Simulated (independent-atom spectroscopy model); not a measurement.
# X-ray reflectivity of Co / GaP / GaN

Calculated: specular X-ray reflectivity by Parratt recursion with Névot-Croce roughness and Henke factors; no beam divergence or background; θ is the grazing angle of incidence, not 2θ. Photon energy 6930.3 eV; layers from the top.

```
layer  density (g/cm³)  thickness (nm)  roughness of its top (nm)
   Co             7.98            3.48                       0.84
  GaP             3.63            7.81                       0.45
  GaN             6.15       substrate                       0.11
```

(θ (°), log₁₀ R): (0.100, -0.01), (0.150, -0.01), (0.200, -0.01), (0.250, -0.02), (0.300, -0.04), (0.350, -0.10), (0.400, -1.10), (0.450, -0.76), (0.500, -0.82), (0.550, -0.97), (0.600, -1.19), (0.650, -1.48), (0.700, -1.78), (0.750, -2.02), (0.800, -2.09), (0.850, -2.09), (0.900, -2.10), (0.950, -2.16), (1.000, -2.29), (1.050, -2.48), (1.100, -2.76), (1.150, -3.14), (1.200, -3.67), (1.250, -4.31), (1.300, -4.27), (1.350, -4.02), (1.400, -3.96), (1.450, -4.03), (1.500, -4.18), (1.550, -4.31), (1.600, -4.29), (1.650, -4.17), (1.700, -4.08), (1.750, -4.05), (1.800, -4.10), (1.850, -4.24), (1.900, -4.49), (1.950, -4.92), (2.000, -5.82), (2.050, -5.73), (2.100, -5.01), (2.150, -4.69), (2.200, -4.54), (2.250, -4.49), (2.300, -4.51), (2.350, -4.59), (2.400, -4.73), (2.450, -4.94), (2.500, -5.22), (2.550, -5.62), (2.600, -6.08), (2.650, -6.10), (2.700, -5.76), (2.750, -5.52), (2.800, -5.37), (2.850, -5.28), (2.900, -5.24), (2.950, -5.25), (3.000, -5.29), (3.050, -5.38)

The reflectivity stays below one half from 0.4° on. Away from its ends the grid shows 5 minima deeper than 0.02 in log₁₀ R, and log₁₀ R is -5.4 at 3.05°.
